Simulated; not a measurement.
Hf2CH2O2:
```
CELL_PARAMETERS angstrom
      3.28830     0.00000     0.00000
     -1.64415     2.84775     0.00000
      0.00000     0.00000    40.00000
ATOMIC_POSITIONS crystal
  H  0.33333 0.66667 0.41161
  O  0.33333 0.66667 0.43599
  Hf 0.66667 0.33333 0.46973
  C  0.00000 0.00000 0.50000
  Hf 0.33333 0.66667 0.53027
  O  0.66667 0.33333 0.56401
  H  0.66667 0.33333 0.58839
```
Free-standing layer in the xy plane with vacuum along z and no interaction between images.

Relaxed with PBE.

Task: All from plane-wave PAW PBE, unless another level is named. Give the highest zone-centre frequency.

Result: 3532 cm⁻¹.

Task: Predict the dynamical stability at Γ.

Result: no clearly imaginary mode.

Space group P-3m1 (M2XT2 MXene (fcc sites)-type). The layer was typed in or built on a layer type; whether it exists free-standing was not checked. Symmetry was held in the PBE relaxation. The run is not spin-polarised. As this level gives no gap, phonon frequencies hold no LO–TO term and depend on the k-mesh and smearing (Fermi–Dirac, 0.1 eV here). Scalar-relativistic: spin–orbit coupling is off unless named, which matters more the heavier the elements.

Potentials: the later of the program's two PAW sets.
